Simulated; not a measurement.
The cell whose phonons are given is a generated cell of Al2Au: the first start was made by placing the elements on the sites of a structure type, and the end was not matched to a known phase here, so it may be hypothetical.

Phonons of a relaxed structure of Al2Au by density-functional perturbation theory (low response-accuracy setting, no LO–TO term) at Γ and zone-boundary points with q components 0 or ½ of the primitive reciprocal vectors. The numbers are results of PBEsol (plane waves to 420 eV, PAW, scalar-relativistic), not measurements. Γ-centred k-mesh 12×12×12, Fermi–Dirac smearing 0.05 eV. The values are rounded to 5 cm⁻¹; in metals and narrow-gap cells they move by 10 % and more with mesh and smearing.

```xyz
6
Lattice="1.9694 -6.0455 0.0000 1.9694 6.0455 0.0000 0.0000 0.0000 4.0839" Properties=species:S:1:pos:R:3 pbc="T T T"
Al     1.9694    -5.1113     1.0210
Al     1.9694     5.1113     3.0629
Al     1.9694     3.0262     1.0210
Al     1.9694    -3.0262     3.0629
Au     1.9694    -1.1679     1.0210
Au     1.9694     1.1679     3.0629
```

Space group Cmcm (No. 63).

Task: Are there soft modes? Where, and how strong?

Result: It is dynamically unstable: imaginary modes at Γ (25i cm⁻¹), Y (½, ½, 0) (40i cm⁻¹), Z (0, 0, ½) (15i cm⁻¹).

Task: Give the phonon wavenumbers.

Result: 
```json
[
 {"q": "Γ", "wavenumbers (cm⁻¹; i marks imaginary)": "25i, 0 (×3), 40, 70, 90, 135, 140, 145, 165, 200, 205, 240, 270, 285, 295 (×2)"},
 {"q": "S (½, 0, 0)", "wavenumbers (cm⁻¹; i marks imaginary)": "20, 35, 55 (×3), 60, 135 (×2), 145, 185, 200, 215, 220, 255 (×2), 260, 280 (×2)"},
 {"q": "Y (½, ½, 0)", "wavenumbers (cm⁻¹; i marks imaginary)": "40i, 35i, 10, 20, 55, 70, 105, 130, 140, 165, 180, 190, 205, 215, 270, 285, 295 (×2)"},
 {"q": "Z (0, 0, ½)", "wavenumbers (cm⁻¹; i marks imaginary)": "15i (×2), 20 (×2), 50 (×2), 150 (×2), 155 (×2), 195 (×2), 240 (×4), 300 (×2)"}
]
```

Task: The atoms are displaced along the most unstable mode at Γ (largest move 0.15 Å) and cell and atoms are relaxed. What results?

Result: The pattern moves Al by 0.40, Au by 1.00 (largest amplitude of each element, relative to the largest of all) and lowers the symmetry to P2₁/m (No. 11) in a cell of 6 atoms. On relaxation it does not go back: it reaches P4/nmm (No. 129), 0.12 eV/atom below the parent; volume +4.0 %.

Al2Au is modelled in the tetragonal space group P4/nmm, origin choice 1 (No. 129), Pearson symbol tP6. Conventional cell: a = 3.831 Å, b = 3.831 Å, c = 6.895 Å, α = 90.00°, β = 90.00°, γ = 90.00°. Al1 on 2c sees 1 Au at 2.553 Å and 4 Au at 2.815 Å and 4 Al at 3.193 Å (no clear gap to further neighbours). Al2 on 2b is surrounded by 4 Au at 2.620 Å and 4 Al at 2.709 Å and 4 Al at 3.193 Å. Au on 2c has 5 Al at 2.553–2.620 Å and 4 Al at 2.815 Å. (Neighbours: up to the widest gap in distance over summed covalent radii, below 1.35, at either atom.)

No spin polarisation in the result.
